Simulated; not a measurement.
# ScIn4 and its competing phases

The calculation used an electronic-structure code, DFT PBE, scalar-relativistic, plane waves, PAW. Settings: cutoff 420 eV, Γ-centred meshes spaced at most about 0.3 Å⁻¹, and about 0.25 Å⁻¹ or finer for metals (2π included), Gaussian smearing. Cells run with spin keep no moment; the others have no spin polarisation.

The zero of energy is the elements' standard structures at the same level; no fitted shifts are applied.

Temperature and zero-point effects are left out.

The competitors are the elements and 5 reference phases of this chemical system (from databases or known types: Sc2In, Sc3In, ScIn, ScIn2, ScIn3), relaxed at the same level; other known phases may be missing.

The candidate was reached from: CrGa4 type (Im-3m).

```yaml
crystal:
  lattice:
    - [-3.38768, 3.38768, 3.38768]
    - [3.38768, -3.38768, 3.38768]
    - [3.38768, 3.38768, -3.38768]
  atoms:
    - { symbol: Sc, position: [0.00000, 0.00000, 0.00000] }
    - { symbol: In, position: [0.00000, 0.00000, 0.50000] }
    - { symbol: In, position: [0.00000, 0.50000, 0.00000] }
    - { symbol: In, position: [0.50000, 0.00000, 0.00000] }
    - { symbol: In, position: [0.50000, 0.50000, 0.50000] }
```

The lowest competing mixture at this composition:

```json
{"phase": "In", "space group": "-", "source": "element", "share of atoms": "0.2000", "ΔE_f (eV/atom)": "-0.0017"}
{"phase": "ScIn3", "space group": "Pm-3m (No. 221)", "source": "Materials Project", "share of atoms": "0.8000", "ΔE_f (eV/atom)": "-0.307"}
```

The lowest database cell of In (-0.0017) lies slightly below the reference, hence the non-zero entry.

Question: What are the hull's energy here, the candidate's formation energy and its margin?

Answer: The hull lies at -0.246 eV/atom, the weighted sum of the last column. The candidate has 0.054 eV/atom, which is 0.30 eV/atom above it. The candidate matches no cell in the subsets of the Crystallography Open Database and the Materials Project at hand. A phase this far over the hull is unlikely to be made.
